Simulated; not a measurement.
MoRu (L1₀ or tetragonal B2, P4/mmm) at seven volumes, plane-wave PAW PBEsol, shape and atoms relaxed at each. One row is withheld.

| V (Å³/atom) | P (GPa) |
|---|---|
| 13.055 | 35.28 |
| 13.485 | 21.60 |
| 13.916 | ? |
| 14.346 | 0.00 |
| 14.776 | -8.44 |
| 15.207 | -15.59 |
| 15.637 | -21.63 |

Task: Fit the shown pressures and predict the withheld one.

Result: P = (3/2)B₀(x^(7/2) − x^(5/2))[1 + (3/4)(B′ − 4)(x − 1)] with x = (V₀/V)^(2/3). Least squares on the six rows gives V₀ = 14.346 Å³/atom, B₀ = 304 GPa, B′ = 4.42. At V = 13.916, x = 1.0205 and P = 9.90 GPa. The run itself gave 9.93 GPa.

The start of the workflow was typed in or built on a structure type; neither database checked (COD, Materials Project) lists it. Whether it is the stable phase at ambient conditions was not checked. Symmetry was held in the PBEsol relaxation; of distortions, only those at the zone centre were tested. No spin polarisation was allowed.

Potentials: the earlier of the program's two PAW sets. The files were generated under PBE; for other functionals the program regenerates the frozen cores, and for LDA and PBEsol the local potential too.
